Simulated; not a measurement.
Ti3C2Te2:
```xyz
7
Lattice="3.2329 0.0000 0.0000 -1.6164 2.7998 0.0000 0.0000 0.0000 44.0000" Properties=species:S:1:pos:R:3 pbc="T T F"
Ti     0.0000     1.8665    19.7073
C      1.6164     0.9333    20.7296
Ti     0.0000     0.0000    22.0000
C      0.0000     1.8665    23.2704
Ti     1.6164     0.9333    24.2927
Te     0.0000     0.0000    26.4718
Te     0.0000     0.0000    17.5282
```
The layer is periodic in x and y and isolated along z.

Relaxed with PBE.

All from PBE (plane waves, PAW), unless another level is named. Give the electronic character.

metallic.

And the work function?

4.14 eV.

What about the gap with spin–orbit coupling?

none.

Space group P-3m1. The layer was typed in or built on a layer type; whether it exists free-standing was not checked. The PBE relaxation kept the symmetry of its start; whether a distortion lowers the energy is not shown. The run is not spin-polarised. Scalar-relativistic: spin–orbit coupling is off unless named, which matters more the heavier the elements.

Potentials: the later of the program's two PAW sets.
